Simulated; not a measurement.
NaTlO in space group P6_3mc (No. 186; Na on 2b, Tl on 2b, O on 2a) under volume change, plane-wave PAW r²SCAN, shape and atoms relaxed at each volume.

```tsv
V (Å³/atom)	E − E(relaxed) (meV/atom)	P (GPa)	gap on the k-mesh (eV)
18.240	19.9	3.95	1.44
18.842	8.2	2.34	1.41
19.443	1.9	1.04	1.38
20.044	0.0	-0.01	1.35
20.646	1.6	-0.83	1.33
21.247	5.9	-1.44	1.31
21.848	12.2	-1.87	1.29
```

### Question
What does a third-order Birch–Murnaghan fit give for V₀, B₀ and B′?

### Answer
V₀ = 20.04 Å³/atom, B₀ = 30.1 GPa, B′ = 7.2.

### Question
How does the gap respond to pressure near equilibrium?

### Answer
dE_g/d ln V ≈ -0.8 eV, so dE_g/dP = −(dE_g/d ln V)/B₀ ≈ 27 meV/GPa (for the gap sampled on this mesh).

The workflow started from a Materials Project entry (that database holds measured and hypothetical structures alike); the Crystallography Open Database copy checked does not list it. Its standing as an ambient phase is unchecked. Symmetry was held in the r²SCAN relaxation; whether a distortion lowers the energy is not shown. Spin–orbit coupling is left out wherever it is not named.

Potentials: the later of the program's two PAW sets.
